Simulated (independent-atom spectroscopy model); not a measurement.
**X-ray reflectivity of Ru / Si**

Model calculation of the specular X-ray reflectivity by Parratt recursion with Névot-Croce roughness and Henke factors; no beam divergence or background; θ is the grazing angle of incidence, not 2θ. Photon energy 17479.3 eV; layers from the top.

```tsv
layer	density (g/cm³)	thickness (nm)	roughness of its top (nm)
Ru	10.65	27.6	0.43
Si	2.33	substrate	0.19
```

```
θ (°)  log₁₀ R
 0.07    -0.01
 0.09    -0.01
 0.11    -0.01
 0.13    -0.01
 0.15    -0.02
 0.17    -0.03
 0.19    -0.05
 0.21    -0.68
 0.23    -0.58
 0.25    -2.10
 0.27    -1.01
 0.29    -1.78
 0.31    -1.73
 0.33    -1.49
 0.35    -2.51
 0.37    -2.09
 0.39    -1.85
 0.41    -2.64
 0.43    -2.63
 0.45    -2.15
 0.47    -2.60
 0.49    -3.55
 0.51    -2.49
 0.53    -2.61
 0.55    -4.18
 0.57    -2.96
 0.59    -2.73
 0.61    -3.35
 0.63    -3.79
 0.65    -2.98
 0.67    -3.15
 0.69    -5.02
 0.71    -3.43
 0.73    -3.20
 0.75    -3.78
 0.77    -4.36
 0.79    -3.44
 0.81    -3.55
 0.83    -4.87
 0.85    -3.94
 0.87    -3.61
 0.89    -4.03
 0.91    -5.07
 0.93    -3.89
 0.95    -3.88
 0.97    -4.73
 0.99    -4.49
 1.01    -3.99
 1.03    -4.24
 1.05    -5.40
```

The reflectivity stays below one half from 0.21° on. Away from its ends the grid shows 13 minima deeper than 0.02 in log₁₀ R, and log₁₀ R is -5.4 at 1.05°. Above the critical angle this step would barely resolve the fastest fringes.
